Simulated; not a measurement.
Pressure against volume in PrScO

The structure comes from a generated guess, relaxed at this level; another structure or a mixture of phases may lie lower.

Method: DFT PBE, scalar-relativistic, plane waves, PAW, and for the lanthanide a 4f-in-core norm-conserving potential. The final run on the 3-atom cell used 660 eV, a Γ-centred 10×10×8 mesh, 0.10 eV smearing and no spin polarisation.

```cif
data_structure
_symmetry_space_group_name_H-M 'P 1'
_symmetry_Int_Tables_number 1
_cell_length_a 3.7187
_cell_length_b 3.7187
_cell_length_c 4.2221
_cell_angle_alpha 90.000
_cell_angle_beta 90.000
_cell_angle_gamma 90.000
_cell_volume 58.39
loop_
_atom_site_label
_atom_site_type_symbol
_atom_site_fract_x
_atom_site_fract_y
_atom_site_fract_z
_atom_site_occupancy
Pr1 Pr 0.00000 0.00000 0.50000 1
Sc1 Sc 0.50000 0.50000 0.00000 1
O1 O 0.50000 0.50000 0.50000 1
```

The cell was set to several volumes, with shape and atoms relaxed at each where symmetry leaves them free. Pressure is positive in compression, and energies count from the lowest row. No row has a gap on its mesh.

```
row  V (Å³/atom)  P (GPa)  ΔE (meV/atom)
  1       17.127    14.76           95.7
  2       17.711    10.09           50.7
  3       18.294        ?              ?
  4       18.878     2.82            5.1
  5       19.462     0.00            0.0
  6       20.046    -2.37            4.4
  7       20.630    -4.35           16.8
  8       21.408    -6.47           43.4
```

Task: Find B = −V·ΔP/ΔV from rows 4 and 6 and from rows 1 and 2, and from the two its slope B′ and its value B0 at zero pressure.

Result: Rows 4 and 6 give −(18.878 + 20.046)/2 × (-2.37 − (2.82))/(20.046 − 18.878) = 86.5 GPa at a mean pressure of 0.22 GPa. Rows 1 and 2 give −(17.127 + 17.711)/2 × (10.09 − (14.76))/(17.711 − 17.127) = 139.3 GPa at a mean pressure of 12.43 GPa. So B′ = (139.3 − 86.5)/(12.43 − (0.22)) = 4.32 and B0 = 86.5 − 4.32 × (0.22) = 85.5 GPa. A third-order Birch–Murnaghan fit to all the energies gives B0 = 85.8 GPa and B′ = 4.6.

Task: Estimate the pressure and energy of row 3.

Result: From row 5, V0 = 19.462 × (1 + (0.00)/85.5) = 19.462 Å³/atom. Murnaghan's form P = (B0/B′)·[(V0/V)^B′ − 1] gives (85.5/4.32) × [(19.462/18.294)^4.32 − 1] = 6.07 GPa; the computed pressure is 6.15 GPa, so the estimate is off by -0.08 GPa. The work of compression from row 4, with the mean of the two pressures, gives ΔE = 5.1 + (6.07 + 2.82)/2 × (18.878 − 18.294)/160.2 × 1000 = 21.3 meV/atom (1 eV/Å³ = 160.2 GPa); the computed value is 21.3 meV/atom.

Trial moments died out on the coarse mesh, so the last step has no spin; another magnetic start might hold. All volumes keep the k mesh of the relaxed cell. A later test with randomly moved atoms came back to the same energy, though modes that don't fit the test's cell weren't probed.

The lanthanide is trivalent by construction, without f bands, f moments or other valences.

Time and hardware: 10 of the runs behind this (inputs of 3 atoms; 1 unconverged or failed) lasted 15 s to 2.5 min of wall time each (median 50 s), on one thread of Arm Neoverse V1. Among them: PBE single point, 15 s; PBE fixed-volume relaxation (7 runs), 43 to 61 s each; PBE cell relaxation, 63 s. Launch command: `dft run input.yaml --threads 1 --pin off --max-ram 2816MiB --backend cpu --events-out ev --progress --plain --runs-dir out`. The times give a sense of scale, and aren't a controlled comparison. The hosts were shared, and the program was a development build.
